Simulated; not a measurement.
Given:

C (space group P6/mmm)

```yaml
crystal:
  lattice:
    - [2.44481, 0.00000, 0.00000]
    - [-1.22241, 2.11727, 0.00000]
    - [0.00000, 0.00000, 40.16511]
  atoms:
    - { symbol: C, position: [0.66667, 0.33333, 0.00000] }
    - { symbol: C, position: [0.66667, 0.33333, 0.50000] }
    - { symbol: C, position: [0.33333, 0.66667, 0.00000] }
    - { symbol: C, position: [0.33333, 0.66667, 0.50000] }
```

The atoms are displaced by Q × the pattern below (from a DFPT mode at A = (0.0, 0.0, 0.5), largest move 1; Q in Å), at fixed cell. (q is in reciprocal vectors of the primitive cell; the cell shown is doubled to hold the pattern.)

```
atom      x      y       z
----  -----  -----  ------
C1    0.000  0.000   1.000
C2    0.000  0.000  -1.000
C3    0.000  0.000  -1.000
C4    0.000  0.000   1.000
```

All values below come from LDA (plane waves to 420 eV, PAW, scalar-relativistic). k mesh 15×15×1 (Γ-centred), Fermi-Dirac smearing 0.05 eV. The energy includes the smearing's −TS. With partly filled bands, energies and forces of such displacements shift with the k mesh and the smearing. C was relaxed with its symmetry unable to fall. This is graphene: flat single sheets of carbon, 20.08 Å apart with vacuum between them. The zero of ΔE is the undisplaced structure.

The scan covers Q from -0.280 to 0.280 Å in 13 points.

Question: Is this a single well or a double well?

Answer: A single well with its minimum at or next to zero displacement.

Question: Which space group does the distorted structure have?

Answer: P6_3/mmc (No. 194), lowered from P6/mmm.

Question: What is the energy change at Q = 0.280 Å?

Answer: 5653 meV/cell.

Question: What harmonic wavenumber does the curvature at Q = 0 give?

Answer: 898 cm⁻¹.

(For displaced atoms, the force is minus the slope of the energy, and its curvature is a force constant, which sets phonon frequencies.)
